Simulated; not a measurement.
## How far is this Mo₃W from the hull?

These are results of an electronic-structure code, DFT PBE, scalar-relativistic, plane waves, PAW, not measurements. Settings: cutoff 420 eV, Γ-centred meshes spaced at most about 0.3 Å⁻¹, and about 0.25 Å⁻¹ or finer for metals (2π included), Gaussian smearing. No spin polarisation.

Energies over the elements count from the elements' standard structures at the same level, with no fitted energy shifts.

All energies are static (0 K, no zero-point motion). The k mesh leaves some 4 meV/atom of noise in the energy of each metallic cell. Spin–orbit coupling, which can matter for W, is left out.

The competitors are the elements and 1 reference phase of this chemical system (from databases or known types: MoW), relaxed at the same level; other known phases may be missing.

The candidate was reached from: Mo and W ordered on bcc sites.

```cif
data_structure
_symmetry_space_group_name_H-M 'P4/mmm'
_symmetry_Int_Tables_number 123
_cell_length_a 4.4783
_cell_length_b 4.4783
_cell_length_c 3.1670
_cell_angle_alpha 90.000
_cell_angle_beta 90.000
_cell_angle_gamma 90.000
_cell_volume 63.51
loop_
_atom_site_label
_atom_site_type_symbol
_atom_site_symmetry_multiplicity
_atom_site_Wyckoff_symbol
_atom_site_fract_x
_atom_site_fract_y
_atom_site_fract_z
_atom_site_occupancy
Mo1 Mo 2 f 0.00000 0.50000 0.00000 1
Mo2 Mo 1 b 0.00000 0.00000 0.50000 1
W1 W 1 d 0.50000 0.50000 0.50000 1
```

The lowest competing mixture at this composition:

```
phase    space group             source  share of atoms  ΔE_f (eV/atom)
   Mo              -            element          0.5000           0.000
  MoW  Cmmm (No. 65)  Materials Project          0.5000          -0.002
```

Q: What are the hull's energy here, the candidate's formation energy and its margin?

A: The hull lies at -0.001 eV/atom, the weighted sum of the last column. The candidate has -0.002 eV/atom, which is level with it within the noise. The candidate matches no cell in the subsets of the Crystallography Open Database and the Materials Project at hand. Checks: no imaginary mode at Γ (other wave vectors untested).
